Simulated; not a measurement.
A starting guess for TeMo:

```xyz
2
Lattice="3.4079 0.0000 0.0000 0.0000 3.4079 0.0000 0.0000 0.0000 3.4079" Properties=species:S:1:pos:R:3 pbc="T T T"
Mo     0.0000     0.0000     0.0000
Te     1.7040     1.7040     1.7040
```

### Question
What pressure does r²SCAN (plane waves, PAW) find here?

### Answer
-10.5 GPa.

### Question
Cell and atoms are relaxed under the start's symmetry. What changes?

### Answer
The volume shrinks by 7.3 % and the energy changes by -51 meV/atom; space group Pm-3m. Structure at the end of this first relaxation, on a coarse k-mesh:
```xyz
2
Lattice="3.3225 0.0000 0.0000 0.0000 3.3225 0.0000 0.0000 0.0000 3.3225" Properties=species:S:1:pos:R:3 pbc="T T T"
Mo     0.0000     0.0000     0.0000
Te     1.6612     1.6612     1.6612
```

The start of the workflow was typed in or built on a structure type; neither database checked (COD, Materials Project) lists it. Whether it is the stable phase at ambient conditions was not checked. Symmetry was held in the r²SCAN relaxation; whether a distortion lowers the energy is not shown. The run is not spin-polarised. Its formation energy is positive at this level, so the cell may be metastable or incomplete. Spin–orbit coupling is left out wherever it is not named.

Potentials: the earlier of the program's two PAW sets. The files were generated under PBE; for other functionals the program regenerates the frozen cores, and for LDA and PBEsol the local potential too.
